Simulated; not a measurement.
Consider the following.

Ge₃N₄:
```yaml
crystal:
  lattice:
    - [0.00000, 4.10772, 4.10772]
    - [4.10772, 0.00000, 4.10772]
    - [4.10772, 4.10772, 0.00000]
  atoms:
    - { symbol: Ge, position: [0.62500, 0.62500, 0.62500] }
    - { symbol: Ge, position: [0.12500, 0.62500, 0.62500] }
    - { symbol: Ge, position: [0.62500, 0.12500, 0.62500] }
    - { symbol: Ge, position: [0.62500, 0.62500, 0.12500] }
    - { symbol: Ge, position: [0.25000, 0.25000, 0.25000] }
    - { symbol: Ge, position: [0.00000, 0.00000, 0.00000] }
    - { symbol: N, position: [0.86690, 0.86690, 0.86690] }
    - { symbol: N, position: [0.39930, 0.86690, 0.86690] }
    - { symbol: N, position: [0.86690, 0.39930, 0.86690] }
    - { symbol: N, position: [0.86690, 0.86690, 0.39930] }
    - { symbol: N, position: [0.38310, 0.38310, 0.38310] }
    - { symbol: N, position: [0.85070, 0.38310, 0.38310] }
    - { symbol: N, position: [0.38310, 0.85070, 0.38310] }
    - { symbol: N, position: [0.38310, 0.38310, 0.85070] }
```

This is the r²SCAN-relaxed structure.

**Question.** All from plane-wave PAW r²SCAN, unless another level is named. Estimate the hole effective mass with spin–orbit coupling.

**Answer.** 0.39, 2.4, 3.1 mₑ (principal values).

**Question.** Predict the electron effective mass, band 3 of 3 at the edge.

**Answer.** 0.31 along [100], 0.31 along [110], 0.34 along [111] (mₑ).

**Question.** Next, the HSE06 gap on the r²SCAN cell?

**Answer.** 3.44 eV.

**Question.** Give the formation energy from the elements (no fitted shifts).

**Answer.** -4.6 kJ/mol-atom.

**Question.** What about the band gap?

**Answer.** 2.68 eV (smallest direct gap 2.71 eV).

**Question.** Next, the electron effective mass, band 1 of 3 at the edge?

**Answer.** 0.70 along [100], 0.53 along [110], 0.49 along [111] (mₑ).

Space group Fd-3m. The r²SCAN relaxation kept the symmetry of its start. The references are the lowest solids computed at this level, not always the standard phases (solids in place of the gases). Scalar-relativistic: spin–orbit coupling is off unless named, which matters more the heavier the elements.

Potentials: the later of the program's two PAW sets.
